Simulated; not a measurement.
SnSe (Cmcm), relaxed and computed with several functionals (plane waves, PAW).

| functional | a (Å) | c (Å) | V (Å³/atom) | gap (eV) | ΔH_f (eV/atom) |
|---|---|---|---|---|---|
| PBE | 3.971 | 6.151 | 36.09 | 0.82 | -0.37 |
| LDA | 3.867 | 5.946 | 30.60 | none | -0.28 |
| r²SCAN+D4 | 3.874 | 6.049 | 33.93 | 0.55 | -0.36 |
| PBE+D3(BJ) | ? | ? | ? | ? | ? |

Fill in the missing entries.


- PBE+D3(BJ), a (Å): 3.969
- PBE+D3(BJ), c (Å): 6.217
- PBE+D3(BJ), V (Å³/atom): 34.29
- PBE+D3(BJ), gap (eV): 0.37
- PBE+D3(BJ), ΔH_f (eV/atom): -0.32

Not the usual ambient phase: SnSe, Cmcm (Sn on 4c, Se on 4c). Weakly bound layers, chains or molecules computed without a dispersion correction, so cells and soft constants are ill determined: SnSe, Cmcm (Sn on 4c, Se on 4c) with PBE; SnSe, Cmcm (Sn on 4c, Se on 4c) with LDA. Unstable at this level: SnSe, Cmcm (Sn on 4c, Se on 4c) with r²SCAN+D4; SnSe, Cmcm (Sn on 4c, Se on 4c) with PBE+D3(BJ). All cells were relaxed under the symmetry of their starts (and spin orders); stability against distortions was not tested throughout. Spin–orbit coupling is left out wherever it is not named.

Potentials: the later of the program's two PAW sets.

The program is a plane-wave DFT code.

Formation energies count from the lowest solids of the elements computed at the same level, not from gases.
